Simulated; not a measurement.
HfO₂ in space group P4_2/nmc (No. 137; Hf on 2a, O on 4d) under volume change, DFT-LDA with PAW potentials, shape and atoms relaxed at each volume.

| V (Å³/atom) | E − E(relaxed) (meV/atom) | P (GPa) | gap on the k-mesh (eV) |
|---|---|---|---|
| 9.686 | … | … | … |
| 10.005 | 29.6 | 15.87 | 4.35 |
| 10.324 | 6.9 | 7.19 | 4.42 |
| 10.644 | 0.0 | -0.01 | 4.49 |
| 10.963 | … | … | … |
| 11.282 | 22.8 | -10.66 | 4.55 |
| 11.602 | 47.9 | -14.43 | 4.56 |

Task: Some entries are withheld; supply them.

Result: 
- 10.963, E − E(relaxed) (meV/atom): 6.1
- 10.963, P (GPa): -5.90
- 10.963, gap on the k-mesh (eV): 4.54
- 9.686, E − E(relaxed) (meV/atom): 71.4
- 9.686, P (GPa): 26.29
- 9.686, gap on the k-mesh (eV): 4.28

Task: What does a third-order Birch–Murnaghan fit give for V₀, B₀ and B′?

Result: V₀ = 10.64 Å³/atom, B₀ = 214 GPa, B′ = 5.6.

Task: How does the gap respond to pressure on average over the whole volume range, converted with B₀?

Result: dE_g/d ln V ≈ 1.6 eV, so dE_g/dP = −(dE_g/d ln V)/B₀ ≈ -7.3 meV/GPa (for the gap sampled on this mesh). The response isn't uniform: the gap changes faster under compression and flattens at the largest volumes, so the slope at equilibrium is steeper than this average.

This is a known high-temperature phase of the composition, computed here at zero temperature. Symmetry was held in the LDA relaxation; whether a distortion lowers the energy is not shown. No spin polarisation was allowed. Scalar-relativistic: spin–orbit coupling is off unless named, which matters more the heavier the elements.

Potentials: the earlier of the program's two PAW sets. The files were generated under PBE; for other functionals the program regenerates the frozen cores, and for LDA and PBEsol the local potential too.
